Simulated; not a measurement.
GaAs (zinc blende, F-43m) at seven volumes, HSE06 in a plane-wave PAW code, scaled uniformly. One row is withheld.

| V (Å³/atom) | P (GPa) | gap on the k-mesh (eV) |
|---|---|---|
| 20.872 | 8.45 | 1.90 |
| 21.560 | ? | ? |
| 22.248 | 2.35 | 1.55 |
| 22.936 | -0.01 | 1.29 |
| 23.625 | -2.01 | 1.04 |
| 24.313 | -3.70 | 0.81 |
| 25.001 | -5.13 | 0.58 |

Question: Fit the shown pressures and predict the withheld one.

Answer: P = (3/2)B₀(x^(7/2) − x^(5/2))[1 + (3/4)(B′ − 4)(x − 1)] with x = (V₀/V)^(2/3). Least squares on the six rows gives V₀ = 22.933 Å³/atom, B₀ = 72.3 GPa, B′ = 4.57. At V = 21.560, x = 1.0420 and P = 5.14 GPa. The run itself gave 5.14 GPa.

Question: Do the same for the gap.

Answer: A parabola in y = ln(V/V₀) gives E_g = 1.30 + (-7.5)y + (-11)y² eV; at y = -0.0617 that is 1.72 eV. The run gave 1.82 eV, so one smooth curve does not hold; the edges may move to other bands or points.

The cell was relaxed with HSE06 under the symmetry of its start. Spin–orbit coupling is left out wherever it is not named.

Potentials: the later of the program's two PAW sets.
